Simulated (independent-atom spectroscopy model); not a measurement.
Simulated for a thin specimen: atoms × partial cross section (first Born approximation, Dirac-Hartree-Slater continuum), single scattering, no white lines or giant resonances. Listed are K, p, d and f edges from 35 to 3200 eV; where a pair is split by more than 0.35 of the window only the lower edge is given, and overlap of windows is ignored. Conditions: 200 keV beam, collection semi-angle 20 mrad, window 50 eV.

Question: Every element of the compound shows at least one peak. Which elements are present, and in what ratio?

```tsv
edge (eV)	relative intensity
99	100.0
346	6.8
532	4.1
1839	0.081
```

In this model the signal per atom, relative to the largest, is 1.00 for the peak at 99, 0.135 for the peak at 346, 0.0163 for the peak at 532.

Answer: CaSi₂O₅. Assignments: 99 Si L2,3, 346 Ca L2,3, 532 O K, 1839 Si K. Intensity over signal per atom gives Si 100.0/1.00 ≈ 100, Ca 6.8/0.135 ≈ 50, O 4.1/0.0163 ≈ 250, in the ratio 2 : 1 : 5.
